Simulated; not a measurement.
input.yaml

```yaml
crystal:
  lattice:
    - [-1.9197623245, 1.9197623245, 3.3129039238]
    - [1.9197623245, -1.9197623245, 3.3129039238]
    - [1.9197623245, 1.9197623245, -3.3129039238]
  atoms:
    - { symbol: Si, position: [0.0, 0.0, 0.0] }
    - { symbol: Rh, position: [0.75, 0.25, 0.5] }
    - { symbol: Rh, position: [0.25, 0.75, 0.5] }
    - { symbol: Rh, position: [0.5, 0.5, 0.0] }
basis:
  ecutwfc: 420
kpoints:
  mp_grid: { grid: [16, 16, 16] }
hamiltonian:
  xc: pbesol
scf:
  occupations: { method: gaussian, width: 0.1 }
output:
  forces: true
  stress: true
  eigenvalues: true
```

Run as
```bash
dft run input.yaml --threads 1 --pin off --max-ram 1331MiB --backend cpu --events-out ev --progress --plain --runs-dir out
```

Theory: DFT PBEsol, scalar-relativistic, plane waves, PAW.

Abridged output (iterations and final results):

```
SCF iter   1: F=—  HF=-19638.908672 eV  |F-HF|=—  |Δ(HF+E_count)|=         —  Δρ=1.33e-2  dr2=5.97e-2  ethr=1.77e-3  ⟨swp⟩=5.2  Hψ=43674  notcnv=0
SCF iter   2: F=—  HF=-19638.896676 eV  |F-HF|=—  |Δ(HF+E_count)|=   1.20e-2  Δρ=5.84e-3  dr2=1.18e-2  ethr=1.09e-4  ⟨swp⟩=1.5  Hψ=16710  notcnv=0
SCF iter   3: F=—  HF=-19638.893985 eV  |F-HF|=—  |Δ(HF+E_count)|=   2.69e-3  Δρ=9.98e-4  dr2=2.22e-4  ethr=2.15e-5  ⟨swp⟩=2.0  Hψ=15962  notcnv=0
SCF iter   4: F=—  HF=-19638.894002 eV  |F-HF|=—  |Δ(HF+E_count)|=   1.71e-5  Δρ=1.48e-4  dr2=1.41e-5  ethr=4.03e-7  ⟨swp⟩=2.7  Hψ=20673  notcnv=0
SCF iter   5: F=—  HF=-19638.894001 eV  |F-HF|=—  |Δ(HF+E_count)|=   7.75e-7  Δρ=3.85e-5  dr2=7.53e-7  ethr=2.56e-8  ⟨swp⟩=2.0  Hψ=16157  notcnv=0
SCF iter   6: F=-19638.894001 eV  HF=-19638.894001 eV  |F-HF|=1.85e-8  |Δ(HF+E_count)|=   2.11e-7  Δρ=1.10e-5  dr2=3.58e-8  ethr=1.82e-10  ⟨swp⟩=6.9  Hψ=45671  notcnv=0
SCF 1 converged in 6 iterations: F = -19638.894001 eV  dr2 = 3.58e-8
SCF converged after 6 iterations
Free energy (F): -19638.894001 eV
Harris-Foulkes:  -19638.894001 eV  (|F-HF|=1.85e-8)
Internal energy: -19638.873622 eV  (E = F + TS)
E sigma→0 (E₀):  -19638.883811 eV
Entropy (-TS):   -0.020379 eV (-5.095 meV/atom)
Fermi energy:    22.661297 eV
--- Per-component energies (eV) ---
  E_band       = -195.415349
  E_kinetic    = 1782.461101
  E_local      = -5266.788992  (includes V_loc(G=0)·N_el)
  E_nonlocal   = 1097.270120
  E_hartree    = 1952.294540
  E_xc         = -724.318657
  E_vxc        = -891.161981  (∫ρ·V_xc dr)
  E_paw        = -11073.305788  (= ΣΔE_a)
  E_vpaw       = -821.785503  (= ΣTr[D̂ρ^β])
  E_aug_tail   = 0.002551  (compensation charges beyond the density's cutoff)
  E_ewald      = -7407.348657
  E_core_change = 0.860160  (= ΣΔE_core)
  E_smearing   = -0.020379  (= −TS)
--- Forces (eV/Å), atoms counted from 1 ---
  atom   1  Si     0.00000000     0.00000000     0.00000000
  atom   2  Rh     0.00000000     0.00000000     0.00000000
  atom   3  Rh     0.00000000     0.00000000     0.00000000
  atom   4  Rh     0.00000000     0.00000000     0.00000000
--- Stress (GPa, compression-positive) ---
       18.687938       0.000000       0.000000
        0.000000      18.687938       0.000000
        0.000000       0.000000      37.065906
  P = ⅓ Tr σ = 24.8139 GPa (248.139 kbar)
--- Band table (eV; the first three rows and the last of 349) ---
  k-point 0: bands = ["-56.3146", "-56.2031", "-55.9516", "-24.4698", "-24.4008", "-24.4008", "-24.2362", "-24.2362", "-24.1681", "-23.8129", "-23.8129", "-23.7159", "10.9351", "15.9022", "16.1165", "16.3174", "16.7748", "16.7748", "18.4685", "18.4685", "18.5905", "21.2422", "21.6057", "21.6057", "21.6614", "21.8490", "22.0980", "23.1240", "24.5035", "25.6836", "27.0555", "27.0555", "29.9141"]
  k-point 1: bands = ["-56.3121", "-56.2044", "-55.9528", "-24.4865", "-24.3871", "-24.3835", "-24.2588", "-24.2413", "-24.1521", "-23.8228", "-23.8064", "-23.7167", "11.0207", "15.9619", "16.1777", "16.2207", "16.8136", "16.8331", "18.4392", "18.4845", "18.6059", "21.2611", "21.3094", "21.4648", "21.6274", "21.7392", "22.0733", "23.0918", "24.8813", "25.5915", "27.0602", "27.3560", "29.4154"]
  k-point 2: bands = ["-56.3048", "-56.2082", "-55.9564", "-24.5182", "-24.3496", "-24.3479", "-24.3023", "-24.2572", "-24.1263", "-23.8496", "-23.7891", "-23.7193", "11.2688", "15.9049", "16.1539", "16.3539", "16.9816", "17.0031", "18.3294", "18.5386", "18.6528", "20.6861", "21.1113", "21.3012", "21.4516", "21.5233", "21.9914", "23.0264", "25.4405", "25.7523", "26.8919", "28.0440", "28.3495"]
  k-point 348: bands = ["-56.2733", "-56.2055", "-55.9919", "-24.5688", "-24.5688", "-24.2492", "-24.1224", "-24.0679", "-24.0679", "-23.9928", "-23.8082", "-23.8082", "12.6022", "15.2102", "16.3878", "16.5135", "16.7772", "16.7772", "17.3987", "19.5127", "19.5127", "19.5996", "20.9791", "21.5715", "21.7709", "21.9160", "21.9160", "22.8744", "22.8982", "22.8982", "23.1055", "29.0306", "30.7974"]
```

The run converged.

Time and hardware: the PBEsol single point behind this (4 atoms in its input) took 27 s (wall time) on one thread (processor not recorded). The program was a development build.
